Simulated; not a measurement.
**Question.** Ta5Si3 in space group I4/mcm (No. 140; Ta on 16l, Ta on 4c, Si on 8h, Si on 4a) is relaxed with DFT-PBE with PAW potentials. What lattice parameters of the conventional cell result?

**Answer.** a = 6.556 Å, c = 11.931 Å.

**Question.** Give the free coordinates with the occupied sites.

**Answer.** In one choice of origin and axes:

```
atom  site  symmetry       x       y       z
----  ----  --------  ------  ------  ------
Ta     16l       ..m  0.3353  0.1647  0.1502
Ta      4c     4/m..  0.0000  0.0000  0.0000
Si      8h      m.2m  0.1302  0.3698  0.0000
Si      4a       422  0.0000  0.0000  0.2500
```

**Question.** Is it a metal or does it have a gap at this level?

**Answer.** No gap at this level.

The workflow started from a Materials Project entry (that database holds measured and hypothetical structures alike); the Crystallography Open Database files this formula in space group No. 140, but the cells were not matched. Its standing as an ambient phase is unchecked. The PBE relaxation kept the symmetry of its start; its stability against distortions is not shown here. No spin polarisation was allowed. Spin–orbit coupling is left out wherever it is not named.

Potentials: the later of the program's two PAW sets.
